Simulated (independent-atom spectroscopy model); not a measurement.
X-ray reflectivity of AlAs / WSe₂ / Hf / PbS / GaN

Model calculation of the specular X-ray reflectivity by Parratt recursion with Névot-Croce roughness and Henke factors; no beam divergence or background; θ is the grazing angle of incidence, not 2θ. Photon energy 17479.3 eV; layers from the top.

```
layer  density (g/cm³)  thickness (nm)  roughness of its top (nm)
 AlAs             3.66            46.5                       0.51
 WSe₂             8.12             1.8                        0.6
   Hf            11.99            12.5                       0.28
  PbS             7.02            7.08                       0.22
  GaN             6.15       substrate                       0.63
```

```
θ (°)  log₁₀ R
 0.06    -0.02
 0.07    -0.03
 0.08    -0.04
 0.09    -0.04
  0.1    -0.06
 0.11    -0.08
 0.12    -0.18
 0.13    -0.62
 0.14    -0.58
 0.15    -0.53
 0.16    -0.40
 0.17    -0.76
 0.18    -0.40
 0.19    -0.50
  0.2    -0.73
 0.21    -0.58
 0.22    -0.84
 0.23    -1.41
 0.24    -1.33
 0.25    -1.68
 0.26    -2.22
 0.27    -2.87
 0.28    -1.81
 0.29    -1.62
  0.3    -2.05
 0.31    -2.14
 0.32    -1.83
 0.33    -2.15
 0.34    -3.31
 0.35    -2.64
 0.36    -2.83
 0.37    -3.10
 0.38    -2.94
 0.39    -4.14
  0.4    -2.79
 0.41    -2.49
 0.42    -2.91
 0.43    -3.14
 0.44    -2.65
 0.45    -2.86
 0.46    -4.00
 0.47    -3.19
 0.48    -3.20
 0.49    -4.60
  0.5    -3.63
 0.51    -3.53
 0.52    -5.51
 0.53    -3.60
 0.54    -3.42
 0.55    -4.33
```

The reflectivity stays below one half from 0.13° on. Away from its ends the grid shows 13 minima deeper than 0.02 in log₁₀ R, and log₁₀ R is -4.3 at 0.55°. Above the critical angle this step would barely resolve the fastest fringes.
